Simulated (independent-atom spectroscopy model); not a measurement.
Model calculation of the refractive index n = 1 − δ + i β from Henke atomic scattering factors, independent atoms; the tables cover 30 eV to 30 keV.

The intended calculation: Cr₂CdS₄, density 4.293 g/cm³, photon energy 1486.7 eV.

Q: This was typed. What does the program do?

```yaml
formula: Cr4CdS2
density: 4.293   # g/cm3
photon_energy: 1486.7   # eV
```

A: It runs and returns δ = 3.522e-04, β = 7.148e-05. The atom counts were typed in reverse order, Cr₄CdS₂ for Cr₂CdS₄. The sound input gives δ = 3.504e-04 and β = 6.061e-05.
